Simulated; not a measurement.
### Question
Ba$_{2}$N in space group R-3m (No. 166; Ba on 6c, N on 3a) is relaxed with plane-wave PAW LDA. What lattice parameters of the conventional cell result?

### Answer
a = 3.857 Å, c = 22.171 Å.

### Question
Give the free coordinates with the occupied sites.

### Answer
In one choice of origin and axes:

```
atom  site  symmetry       x       y       z
----  ----  --------  ------  ------  ------
Ba      6c        3m  0.0000  0.0000  0.2670
N       3a       -3m  0.0000  0.0000  0.0000
```

### Question
Is it a metal or does it have a gap at this level?

### Answer
No gap at this level.

The first step of the workflow began from a Materials Project structure, measured or hypothetical; the Crystallography Open Database files this formula in space group No. 166, but the cells were not matched. Whether it is the stable phase at ambient conditions was not checked. The LDA relaxation kept the symmetry of its start; its stability against distortions is not shown here. With an odd number of electrons in the cell and no spin polarisation, the count alone makes it a metal. Scalar-relativistic: spin–orbit coupling is off unless named, which matters more the heavier the elements.

Potentials: the later of the program's two PAW sets.
